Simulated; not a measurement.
## AcBi, relaxed from a CuPt-type start to space group Fm-3m (read at 0.02 Å)

Method: PBEsol, scalar-relativistic; no spin polarisation; PAW, 600 eV, 8×8×8 k-mesh, Gaussian smearing of 0.05 eV. The datasets are the program's generated set soft_2.

```cif
data_structure
_symmetry_space_group_name_H-M 'Fm-3m'
_symmetry_Int_Tables_number 225
_cell_length_a 6.7977
_cell_length_b 6.7977
_cell_length_c 6.7977
_cell_angle_alpha 90.000
_cell_angle_beta 90.000
_cell_angle_gamma 90.000
_cell_volume 314.12
loop_
_atom_site_label
_atom_site_type_symbol
_atom_site_symmetry_multiplicity
_atom_site_Wyckoff_symbol
_atom_site_fract_x
_atom_site_fract_y
_atom_site_fract_z
_atom_site_occupancy
Ac1 Ac 4 b 0.00000 0.50000 0.00000 1
Bi1 Bi 4 a 0.00000 0.00000 0.00000 1
```

The start was a prototype's sites filled with these elements, not a measured cell.

The cell above was scaled in volume, and shape and atoms were relaxed at each volume within its symmetry. Energies are counted from the cell above.

```tsv
V (Å³/atom)	ΔE (meV/atom)	P from the stress (GPa)
37.694	10.53	2.18
38.479	2.66	1.05
39.264	0.00	0.04
40.050	2.05	-0.88
40.835	8.38	-1.71
```

**Question.** Do the energies and the pressures agree? Compare −ΔE/ΔV between neighbouring points (1 meV/Å³ = 0.1602 GPa) with the mean of their pressures.

**Answer.** 
```tsv
interval (Å³/atom)	−ΔE/ΔV (GPa)	mean P (GPa)
37.69 to 38.48	1.6	1.6
38.48 to 39.26	0.5	0.5
39.26 to 40.05	-0.4	-0.4
40.05 to 40.83	-1.3	-1.3
```
They differ by 0.01 GPa at most.

**Question.** What do the two routes give for V0, B0 and B0′?

**Answer.** A third-order Birch–Murnaghan fit of the energies: V0 = 39.30 Å³/atom, B0 = 48 GPa, B0′ = 3.9. A polynomial of P in ln V, with B = −dP/d ln V at P = 0: V0 = 39.29 Å³/atom, B0 = 48 GPa, B0′ = 4.2.

B0·V0 = 47.9 GPa × 39.30 Å³ = 11.75 eV/atom sets the scale: near the minimum ΔE ≈ ½ B0 V0 x², with x = V/V0 − 1, and a pressure of 0.5 GPa squeezes the volume by about 1 %. At the ends of the curve: x = −4.1 % predicts 9.8 meV/atom and the run gives 10.5; x = +3.9 % predicts 8.9 meV/atom and the run gives 8.4. Compression costs more and expansion less than the parabola says, since the crystal stiffens as it shrinks; B0′ measures that.

Scalar-relativistic only: spin–orbit splittings of the heavy atoms' levels are missing. The run is a metal.

Wall-clock times with 2 atoms in the input, where recorded: PBEsol fixed-volume relaxation (4 runs), 11 to 12 s each; PBEsol single point, 15 s. They ran on 4 threads (processor not recorded). The times give a sense of scale, and aren't a controlled comparison. The program was a development build.
